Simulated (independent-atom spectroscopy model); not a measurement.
Calculated: specular X-ray reflectivity by Parratt recursion with Névot-Croce roughness and Henke factors; no beam divergence or background; θ is the grazing angle of incidence, not 2θ. Photon energy 8047.8 eV (λ = 1.5406 Å).

Task: A film of Si lies on GaAs (density 5.32 g/cm³, roughness 0.29 nm). What thickness, density and surface roughness give this curve?

| θ (°) | log₁₀ R |
| --- | --- |
| 0.1 | -0.01 |
| 0.15 | -0.02 |
| 0.2 | -0.03 |
| 0.25 | -0.05 |
| 0.3 | -0.16 |
| 0.35 | -1.65 |
| 0.4 | -2.38 |
| 0.45 | -2.28 |
| 0.5 | -2.21 |
| 0.55 | -2.24 |
| 0.6 | -2.33 |
| 0.65 | -2.47 |
| 0.7 | -2.67 |
| 0.75 | -2.92 |
| 0.8 | -3.25 |
| 0.85 | -3.68 |
| 0.9 | -4.28 |
| 0.95 | -4.62 |
| 1 | -4.24 |
| 1.05 | -3.98 |
| 1.1 | -3.85 |
| 1.15 | -3.81 |
| 1.2 | -3.84 |
| 1.25 | -3.92 |
| 1.3 | -4.06 |
| 1.35 | -4.25 |
| 1.4 | -4.49 |
| 1.45 | -4.78 |
| 1.5 | -5.06 |
| 1.55 | -5.16 |
| 1.6 | -5.06 |
| 1.65 | -4.94 |
| 1.7 | -4.86 |
| 1.75 | -4.84 |
| 1.8 | -4.86 |
| 1.85 | -4.92 |
| 1.9 | -5.02 |
| 1.95 | -5.15 |
| 2 | -5.31 |
| 2.05 | -5.46 |

Result: The curve was made with thickness 7.26 nm, density 2.19 g/cm³ and roughness 0.67 nm. In a fit the fringe spacing fixes the thickness, the fringe contrast the density (the film is lighter than the substrate, whose critical angle can dominate), and the decay at high angle the roughness. Three successive clear minima on this grid, from 0.4° to 1.55°, give λ/(2Δsin θ) ≈ 7.7 nm without a refraction correction.
